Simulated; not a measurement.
A short materials screen. The layers that confine heat around a phase-change memory cell, and thermal barrier coatings, want the lowest attainable thermal conductivity.

sapphire serves as the reference. High-temperature limit of the Cahill–Pohl model. A layer 10 nm thick carries 2 GW/m².

Levels of theory: v_l, v_t, Young's modulus: LDA, elastic tensor, Hill average; volume per atom: LDA, relaxed cell; gap: LDA.

Runs started from generated or typed cells of the structure named: ZnS; 2H-SiC; GaN; AlN; sapphire; ZrO2. No claim is made that this is a known or stable phase: HfO2 (Pnma, oP12). Over 15 meV/atom above the lowest phase of their formula at hand: HfO2 (Pnma, oP12) (67 meV/atom, LDA), ZrO2 (27 meV/atom, r²SCAN). Known as high-pressure phases, here at zero pressure: TiO2 (Pbcn, oP12). Known as high-temperature phases, here as static cells: ZrO2. Spin–orbit coupling is left out unless named; it moves the gap of GaN, ZrO2 by under 0.05 eV; no shift is given for HfO2 (Pnma, oP12).

```
crystal                        v_l (km/s)  v_t (km/s)  V (Å³/atom)  Young's modulus (GPa)  E_g (eV)
-----------------------------  ----------  ----------  -----------  ---------------------  --------
HfO2 (Pnma, oP12)                    5.99        3.10         9.52                    309      3.24
ZnS (wurtzite)                       5.57        2.90        18.59                   96.3      2.19
2H-SiC                              12.15        7.62        10.14                    449      2.13
GaN (wurtzite)                       7.50        4.25        11.05                    287      2.13
AlN (wurtzite)                      10.62        6.10        10.21                    311      4.42
sapphire (α-Al2O3), reference       10.80        6.33         8.32                    404      6.43
TiO2 (Pbcn, oP12)                    9.05        4.59         9.87                    250      2.68
ZrO2 (P4₂/nmc)                       7.23        3.79        10.78                    238      3.98
```

Model: κ_min = k_B n^(2/3)(v_l + 2v_t)/2.48 = 0.5567 (v_l + 2v_t)/V^(2/3); drop = flux × thickness/κ_min; relative value = κ_min/κ_min,ref.

Q: Compute κ_min, temperature drop and relative κ_min for AlN, showing the steps.

A: 
1. κ_min = 0.5567 × (10.62 + 2 × 6.10)/10.21^(2/3) = 2.699 W/(m·K)
2. temperature drop: 2 GW/m² × 10 nm/2.699 = 7.4 K
3. relative κ_min: 2.699/3.181 = 0.85

Q: Rank all rows by relative κ_min, lowest first.

A: The same steps for every row:

| crystal | κ_min (W/(m·K)) | temperature drop (K) | κ_min (relative) |
|---|---|---|---|
| HfO2 (Pnma, oP12) | 1.511 | 13 | 0.48 |
| ZnS (wurtzite) | 0.902 | 22 | 0.28 |
| 2H-SiC | 3.255 | 6.1 | 1.02 |
| GaN (wurtzite) | 1.795 | 11 | 0.56 |
| AlN (wurtzite) | 2.699 | 7.4 | 0.85 |
| sapphire (α-Al2O3), reference | 3.181 | 6.3 | 1.00 |
| TiO2 (Pbcn, oP12) | 2.206 | 9.1 | 0.69 |
| ZrO2 (P4₂/nmc) | 1.690 | 12 | 0.53 |

In order of relative κ_min, lowest first: ZnS (0.28 ± 0.013), HfO2 (Pnma, oP12) (0.48 ± 0.021), ZrO2 (0.53 ± 0.024) ≈ GaN (0.56 ± 0.025), TiO2 (Pbcn, oP12) (0.69 ± 0.031), AlN (0.85 ± 0.038), sapphire (1.00 ± 0.044) ≈ 2H-SiC (1.02 ± 0.045). The ± follows from allowances picked for this note (v_l 5 %, v_t 5 %, volume per atom 4 %), carried to first order and added in quadrature, each row's own inputs moving alone; ≈ joins neighbours closer than their two ± added in quadrature. On this figure 6 of 7 candidates do clearly better than the reference.

Q: How does κ_min vary with Young's modulus across these crystals?

A: κ_min rises with Young's modulus in these rows (rank correlation 0.83 over 8 rows). The usual reason: stiff bonds mean fast sound.

κ_min estimates the floor for disordered forms near or above the Debye temperature; it is no prediction for the crystal, which as a rule conducts more, and far more where bonds are stiff. Only crystals with gaps over 1.2 eV at this level were drawn, so that electrons carry little heat when undoped. Where several phases of a formula are at hand, those over 0.1 eV/atom above the lowest were not drawn (by r²SCAN where it compared them, else by the largest value; a layered or molecular lowest phase counts only with a dispersion term); other phases could lie lower still. Crystals of Pb, Bi, Tl or Hg, those whose gap spin–orbit coupling moves by over 0.3 eV, and those of Te, I or Sb with no such test at hand were not drawn. Each row is the phase named, which need not be the stable one under ambient conditions. The rows are a sample and no shortlist: familiar crystals first, some related and some not, whatever their agreement with measurement; tables with many equal figures were not kept. Limits of the draw: no hydrogen; for moduli and speeds, an anisotropy index under 2.5, no layered crystals; no unfamiliar magnets, and cubic perovskites only if shown or known to be stable. As a rule kept out of such tables: 4f compounds, open-shell compounds run without a Hubbard term, cells found unstable in the tests at hand, cells close to a higher symmetry, and runs set to a pressure or over 12 % in volume from the crystal's fullest run.
